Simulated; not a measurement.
## Energy ranking of Pb3S structures

The calculation used an electronic-structure code, DFT PBE, scalar-relativistic, plane waves, PAW. All cells share a 420 eV cutoff and Γ-centred k meshes spaced at most about 0.3 Å⁻¹ (about 0.25 or finer for metals, 2π included). No spin polarisation.

Formation energies are uncorrected and refer to the elements' standard structures at the same level.

Temperature and zero-point effects are left out. The comparison covers the computed candidates alone. These runs have no spin–orbit coupling, which can matter for Pb. The reference form of S is held partly by dispersion forces, which this level lacks.

Invented guesses were relaxed alike, and ends that match in structure were merged. ΔE counts from the first row. Coordination counts Pb atoms around S (those within 1.25 times the shortest such distance or 1.15 times the sum of covalent radii; a plus sign parts nearer from farther groups; the shortest distance is added where it is long for a bond). The ends were matched against large subsets of the Crystallography Open Database and the Materials Project, so a missing match doesn't prove that a structure is unreported.

```tsv
#	reached from	type and space group	atoms	Å³/atom	coordination	ΔE (meV/atom)	gap on mesh (eV)	in databases
1	TiAl3 (D0_22) type (I4/mmm)	I4/mmm (No. 139)	4	28.6	S 4+8 from 3.2 Å	0	0.00	no match
2	SmPb3 type (Pm-3m)	Pm-3m (No. 221)	4	28.4	S 12 from 3.4 Å	12	0.00	no match
3	anti-BiF3 (D0_3) type (Fm-3m)	BiF3 (D0_3), Fm-3m (No. 225)	4	27.9	S 8+6 from 3.3 Å	44	0.00	no match
```

The lowest: Space group I4/mmm (No. 139), tetragonal, a = 4.573 Å, c = 10.937 Å. Around Pb on a site of symmetry 4/mmm lie 4 S at 3.23 Å and 8 Pb at 3.56 Å; around Pb on a site of symmetry -4m2 lie 4 Pb at 3.23 Å, 4 Pb at 3.56 Å and 4 S at 3.56 Å; S has 4 Pb at 3.23 Å and 8 Pb at 3.56 Å. Its energy over the elements is +0.04 eV/atom. A positive value: parting into the elements would lower its energy. An observed structure of this formula, if there is one, may be missing.

```cif
data_structure
_symmetry_space_group_name_H-M 'I4/mmm'
_symmetry_Int_Tables_number 139
_cell_length_a 4.5730
_cell_length_b 4.5730
_cell_length_c 10.9373
_cell_angle_alpha 90.000
_cell_angle_beta 90.000
_cell_angle_gamma 90.000
_cell_volume 228.72
loop_
_atom_site_label
_atom_site_type_symbol
_atom_site_symmetry_multiplicity
_atom_site_Wyckoff_symbol
_atom_site_fract_x
_atom_site_fract_y
_atom_site_fract_z
_atom_site_occupancy
Pb1 Pb 2 b 0.50000 0.50000 0.00000 1
Pb2 Pb 4 d 0.50000 0.00000 0.25000 1
S1 S 2 a 0.00000 0.00000 0.00000 1
```

The second: Space group Pm-3m (No. 221), cubic, a = 4.844 Å. Around Pb lie 4 S at 3.43 Å and 8 Pb at 3.43 Å; around S lie 12 Pb at 3.43 Å. Counting Pb atoms around S, the first has S 4+8 from 3.2 Å and the second has S 12 from 3.4 Å. Cells relaxed within their symmetry can be saddle points.

```yaml
crystal:
  lattice:
    - [4.84384, 0.00000, 0.00000]
    - [0.00000, 4.84384, 0.00000]
    - [0.00000, 0.00000, 4.84384]
  atoms:
    - { symbol: Pb, position: [0.50000, 0.50000, 0.00000] }
    - { symbol: Pb, position: [0.00000, 0.50000, 0.50000] }
    - { symbol: Pb, position: [0.50000, 0.00000, 0.50000] }
    - { symbol: S, position: [0.00000, 0.00000, 0.00000] }
```

Some candidate types were left out of the draw beforehand, so a known form may be missing.
